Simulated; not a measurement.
According to plane-wave PAW PBE, Ta₂Se in the tetragonal phase (P4/nmm; Ta on 2c, Se on 2c, Ta on 2c) relaxes to a = 3.389 Å, c = 10.680 Å. Against the elements it lies at -0.45 eV/atom, with no fitted shifts.

Electronic character: metallic (no gap).

The workflow started from an entry of the Crystallography Open Database (COD). Its standing as an ambient phase is unchecked. The PBE relaxation kept the symmetry of its start; its stability against distortions is not shown here. No spin polarisation was allowed. A crystal of weakly bound layers computed without a dispersion correction: the cell and the soft elastic constants depend strongly on that. The references are the lowest solids computed at this level, not always the standard phases. Scalar-relativistic: spin–orbit coupling is off unless named, which matters more the heavier the elements.

Potentials: the later of the program's two PAW sets.
